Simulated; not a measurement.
InCl: computed property card

InCl:
```xyz
4
Lattice="2.2205 -6.2995 0.0000 2.2205 6.2995 0.0000 0.0000 0.0000 4.4814" Properties=species:S:1:pos:R:3 pbc="T T T"
In     2.2205     1.4570     3.3611
In     2.2205    -1.4570     1.1204
Cl     2.2205    -4.3270     1.1204
Cl     2.2205     4.3270     3.3611
```

Space group Cmcm (No. 63); conventional cell a = 4.441 Å, b = 12.599 Å, c = 4.481 Å, α = 90.00°, β = 90.00°, γ = 90.00°.

Method: DFT-PBE with PAW potentials. Geometry: relaxed at this level of theory. Other levels are named where they apply.

### Cell and energy

```yaml
volume_per_atom: 31.34 Å³
density: 3.98 g/cm³
Formation energy from the elements (no fitted shifts): -839 meV/atom
```

### Electronic structure

```yaml
band_gap: 1.41 eV (indirect)
valence_band_maximum: on the Σ0–Γ line, 9 % of the way from Σ0 (k = 0.255, 0.258, 0.000 in fractions of the reciprocal vectors)
conduction_band_minimum: on the T–Y line, 25 % of the way from T (k = -0.500, -0.500, 0.375 in fractions of the reciprocal vectors) (2 equivalent valleys)
smallest_direct_gap_on_the_standard_path: 1.67 eV
electron_effective_mass: 0.20, 0.40, 0.42 mₑ (principal values)
hole_effective_mass: 0.29, 0.40, 1.5 mₑ (principal values)
```

### Mechanics

```yaml
Bulk modulus (Birch–Murnaghan fit): 9.8 GPa
Pressure derivative B′: 11.7
```

The first step of the workflow began from a Materials Project structure, measured or hypothetical; the Crystallography Open Database copy checked does not list it. COD files the formula under space group No. 198. Its standing as an ambient phase is unchecked. The PBE relaxation kept the symmetry of its start; whether a distortion lowers the energy is not shown. A crystal of weakly bound chains computed without a dispersion correction: the cell and the soft elastic constants depend strongly on that. The references are the lowest solids computed at this level, not always the standard phases (solids in place of the gases). Scalar-relativistic: spin–orbit coupling is off unless named, which matters more the heavier the elements.

Potentials: the later of the program's two PAW sets.
